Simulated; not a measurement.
An input:

Input:
```yaml
crystal:
  lattice:
    - [2.1608551994, 1.247570331, 3.6981473738]
    - [-2.1608551994, 1.247570331, 3.6981473738]
    - [0.0, -2.4951406621, 3.6981473738]
  atoms:
    - { symbol: Sb, position: [0.2646423626, 0.2646423626, 0.2646423626] }
    - { symbol: Sb, position: [0.7353576374, 0.7353576374, 0.7353576374] }
kpoints:
  mp_grid: { grid: [12, 12, 12] }
basis: { xc_grid: 2 }
hamiltonian:
  xc: pbesol
  pseudopotentials: { paw: { folder: ./paw }, kind: paw }
scf:
  occupations: { method: gaussian, width: 0.05 }
relax:
  f_tol: 0.002
  max_steps: 60
  cell: { stress_tol: 0.008 }
output: { eigenvalues: true }
```

### Question
How many symmetry operations and irreducible k-points will the run report?

### Answer
12 operations, 189 of 1728 k-points.

### Question
With a cutoff of 420 eV, how many plane waves at Γ?

### Answer
1183.

It took very roughly 40 core-seconds on shared server cores.

Space group R-3m (A7 (α-As type)). The cell was relaxed with PBEsol under the symmetry of its start. Scalar-relativistic: spin–orbit coupling is off unless named, which matters more the heavier the elements.

Potentials: the earlier of the program's two PAW sets. The files were generated under PBE; for other functionals the program regenerates the frozen cores, and for LDA and PBEsol the local potential too.

The program is a plane-wave DFT code.
